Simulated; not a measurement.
Task: Each is relaxed and computed with plane-wave PAW PBE. Which is the only one with a gap?
(A) AlP, zinc blende
(B) BP, P-6m2 (B on 1a, P on 1f)
(C) InSb, zinc blende
(D) InAs, zinc blende

Result: A, AlP, zinc blende. AlP: gap 1.63 eV (indirect); InAs: metal; BP: metal; InSb: metal. For zinc-blende InAs and InSb this is a failure of PBE, which closes their small gaps: the real crystals are narrow-gap semiconductors. Constructed cells (a structure type filled with these elements, in neither database checked): BP, P-6m2 (B on 1a, P on 1f). Not the usual ambient phase: BP, P-6m2 (B on 1a, P on 1f). All cells were relaxed under the symmetry of their starts (and spin orders); stability against distortions was not tested throughout. Scalar-relativistic: spin–orbit coupling is off unless named, which matters more the heavier the elements.

Potentials: the later of the program's two PAW sets.
